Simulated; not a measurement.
# What strain does to TlF (rocksalt)

TlF in the rocksalt structure, relaxed with r2SCAN. The symmetry is Fm-3m (No. 225, cubic); conventional cell a = 5.566 Å, 21.55 Å³ an atom. Tl has 6 F at 2.78 Å; F has 6 Tl at 2.78 Å.

The axes x, y and z are those of this cell:
```
Tl F
1.0
     0.00000    2.78297    2.78297
     2.78297    0.00000    2.78297
     2.78297    2.78297    0.00000
Tl F
1 1
Direct
  0.00000 0.00000 0.00000
  0.50000 0.50000 0.50000
```

Unstrained: With PBE the gap is 2.037 eV and direct, at L. The r2SCAN gap is direct at L: 2.377 eV. HSE06 gives a direct gap of 2.982 eV at L. Meshes: PBE 8×8×8, r2SCAN 8×8×8, HSE06 6×6×6. Strains are changes of length per length. After each strain the atoms were relaxed again with r2SCAN within the symmetry that the strain leaves, so tilts or polar shifts that break it weren't tested; points keep the names that they have in the unstrained zone. The calculation is spin-unpolarised, and the structure need not be a phase that has been made.

Changes of the least gap in eV (an overlap counts as a negative gap):

| strain | volume change (%) | space group | PBE | r2SCAN | HSE06 | energy rise, r2SCAN (meV/atom) |
| --- | --- | --- | --- | --- | --- | --- |
| uniaxial +4.37 % along x | +4.4 | I4/mmm | +0.132 | +0.132 | +0.162 | 7.1 |
| biaxial +4.46 % in x and y, z held | +9.1 | I4/mmm | +0.267 | +0.267 | +0.331 | 20.4 |
| isotropic -3.88 % on every length | -11.2 | Fm-3m | -0.452 | -0.453 | -0.543 | 42.0 |

Uniaxial +4.37 % along x, other directions held. HSE06: the gap goes from 2.982 to 3.144 eV (+0.162 eV). Stress change with r2SCAN, compression positive: xx -2.20, yy -0.94, zz -0.94 GPa.

Biaxial +4.46 % in x and y, z held. HSE06: the gap goes from 2.982 to 3.313 eV (+0.331 eV). Stress change with r2SCAN, compression positive: xx -2.95, yy -2.95, zz -1.90 GPa.

Isotropic -3.88 % on every length. HSE06: the gap goes from 2.982 to 2.439 eV (-0.543 eV). Stress change with r2SCAN, compression positive: xx +6.26, yy +6.26, zz +6.26 GPa. For HSE06, dE_g/d ln V = 4.6 eV over this step.

Spin-orbit coupling is left out; in compounds of Pb, Bi, Tl or Hg it can lower a gap by up to about 1 eV, split its edges or invert the bands.

The meshes of the hybrids are coarse, so their gaps aren't converged to the digits shown.

Wall-clock times with 2 atoms in the input: PBE single point (4 runs), 0.54 to 0.9 s each; r2SCAN single point (4 runs), 1.2 to 2.1 s each; HSE06 single point (4 runs), 18 to 29 s each. They ran on 4 threads of Arm Neoverse V1 (where recorded). Each time covers all that its run computed. Some hosts were shared, and the program was a development build.
